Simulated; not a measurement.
Ag:
```
Ag
1.0
    2.74680     0.00000     0.00000
   -1.37340     2.37880     0.00000
    0.00000     0.00000    26.00000
Ag
1
Direct
  0.00000   0.00000   0.50000
```
The layer is periodic in x and y and isolated along z.

Relaxed with r²SCAN+D4. Special points in fractions of this cell's reciprocal vectors: Γ (0.000, 0.000, 0.000); M (0.500, 0.000, 0.000); K (0.333, 0.333, 0.000).

List the band energies nearest the Fermi level at these points for r²SCAN+D4 in a plane-wave PAW code.

In eV from the Fermi level; about four levels below and three above (degenerate sets whole), none deeper than 8.9 eV; … stands for higher levels left out; points with the same levels are listed once.

```tsv
k	below	above
Γ	-4.51 -4.51 -3.54 -3.06 -3.06	0.94 …
M	-5.01 -3.43 -3.36 -2.31	2.23 …
K	-4.44 -4.44 -4.40 -4.40 -3.43	…
```

Space group P6/mmm (flat triangular-type). The layer was typed in or built on a layer type; whether it exists free-standing was not checked. It is flat by the symmetry kept. Symmetry was held in the r²SCAN+D4 relaxation; whether a distortion lowers the energy is not shown. No spin polarisation was allowed. The pairwise dispersion correction was not fitted to metals. Scalar-relativistic: spin–orbit coupling is off unless named, which matters more the heavier the elements.

Potentials: the later of the program's two PAW sets.
